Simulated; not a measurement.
Ta₂Mo₂O₁₁ in space group R-3m (No. 166; Pearson symbol hR15), PBE (plane waves, PAW), all energies at zero smearing, with the estimated change up to a 700 eV cutoff added, with one set of potentials and settings (totals compare only within such a set). Cell of 15 atoms (2 Ta, 2 Mo, 11 O): -36027.396 eV.

```tsv
element	reference phase	E (eV/atom)
Ta	Im-3m, 1 atoms in the cell	-9932.2522
Mo	Im-3m, 1 atoms in the cell	-4956.0212
O	C2/m, 4 atoms in the cell, spin-polarised	-565.0000
```

Formation energy per atom, worked out: (-36027.396 − 2×(-9932.2522) − 2×(-4956.0212) − 11×(-565.0000))/15 = -2.390 eV/atom (-231 kJ per mol of atoms), at 0 K, without zero-point energy or fitted corrections.

The first step of the workflow began from a Materials Project structure, measured or hypothetical; the Crystallography Open Database copy checked does not list it. Its standing as an ambient phase is unchecked. Symmetry was held in the PBE relaxation; its stability against distortions is not shown here. No spin polarisation was allowed. No Hubbard U is applied. A crystal of weakly bound layers computed without a dispersion correction: the cell and the soft elastic constants depend strongly on that. The references are the lowest solids computed at this level, not always the standard phases (solids in place of the gases). Scalar-relativistic: spin–orbit coupling is off unless named, which matters more the heavier the elements.

Potentials: the later of the program's two PAW sets.
